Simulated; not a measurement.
Mo2CTe2:
```
CELL_PARAMETERS angstrom
      3.25963     0.00000     0.00000
     -1.62981     2.82292     0.00000
      0.00000     0.00000    39.00000
ATOMIC_POSITIONS crystal
  Te 0.00000 0.00000 0.41888
  Mo 0.66667 0.33333 0.47028
  C  0.00000 0.00000 0.50000
  Mo 0.33333 0.66667 0.52972
  Te 0.00000 0.00000 0.58112
```
The layer is periodic in x and y and isolated along z.

Relaxed with r²SCAN+D4. Special points in fractions of this cell's reciprocal vectors: Γ (0.000, 0.000, 0.000); M (0.500, 0.000, 0.000); K (0.333, 0.333, 0.000).

### Question
List the band energies nearest the Fermi level at these points for r²SCAN+D4 with spin–orbit coupling (plane waves, PAW).

### Answer
In eV from the Fermi level; about four levels below and three above (degenerate sets whole), none deeper than 8.9 eV; points with the same levels are listed once.

```
k                    below                above
-  -----------------------  -------------------
Γ  -0.69 -0.69 -0.52 -0.52  2.28 2.28 2.79 2.79
M  -1.84 -1.84 -1.08 -1.08  0.60 0.60 1.03 1.03
K  -1.54 -1.54 -1.39 -1.39  0.64 0.64 0.68 0.68
```

Space group P-3m1 (M2XT2 MXene (hcp sites)-type). The layer was typed in or built on a layer type; whether it exists free-standing was not checked. The r²SCAN+D4 relaxation kept the symmetry of its start; its stability against distortions is not shown here. No spin polarisation was allowed.

Potentials: the later of the program's two PAW sets.
